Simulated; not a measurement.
**Computed properties of FeTe2**

FeTe₂:
```yaml
crystal:
  lattice:
    - [5.17059, 0.00000, 0.00000]
    - [0.00000, 6.16083, 0.00000]
    - [0.00000, 0.00000, 3.83647]
  atoms:
    - { symbol: Fe, position: [0.00000, 0.00000, 0.00000] }
    - { symbol: Fe, position: [0.50000, 0.50000, 0.50000] }
    - { symbol: Te, position: [0.22820, 0.36058, 0.00000] }
    - { symbol: Te, position: [0.77180, 0.63942, 0.00000] }
    - { symbol: Te, position: [0.72820, 0.13942, 0.50000] }
    - { symbol: Te, position: [0.27180, 0.86058, 0.50000] }
```

Space group Pnnm (No. 58); conventional cell a = 5.171 Å, b = 6.161 Å, c = 3.836 Å, α = β = γ = 90.00°.

Method: PBEsol (plane waves, PAW). Structure relaxed to zero pressure with the same functional. Other levels are named where they apply.

### Cell and energy

```
Property                                                         Value
-----------------------------------------------------  ---------------
Volume per atom                                               20.37 Å³
Density                                                     8.45 g/cm³
Formation energy from the elements (no fitted shifts)  -25 kJ/mol-atom
```

### Electronic structure

```
Item                                                                                                                                         Value
----------------------------------------  --------------------------------------------------------------------------------------------------------
Band gap                                                                                                                        0.02 eV (indirect)
Valence-band maximum                      on the Γ–X line, 56 % of the way from Γ (k = 0.281, 0.000, 0.000 in fractions of the reciprocal vectors)
Conduction-band minimum                                                      at T (k = 0.000, 0.500, 0.500 in fractions of the reciprocal vectors)
Smallest direct gap on the standard path                                                                                                   0.60 eV
Hole effective mass                                                                                         0.25, 0.46, 0.71 mₑ (principal values)
HSE06 gap on the PBEsol cell                                                                                                               1.08 eV
```

### Mechanics

```
Item                                  Value
----------------------------------  -------
Bulk modulus (Birch–Murnaghan fit)  110 GPa
Pressure derivative B′                  4.9
```

The first step of the workflow began from a Materials Project structure, measured or hypothetical; the Crystallography Open Database files this formula in space group No. 58, but the cells were not matched. Whether it is the stable phase at ambient conditions was not checked. The cell was relaxed with PBEsol under the symmetry of its start; its stability against distortions is not shown here. No spin polarisation was allowed. The references are the lowest solids computed at this level, not always the standard phases. Spin–orbit coupling is left out wherever it is not named.

Potentials: the later of the program's two PAW sets.
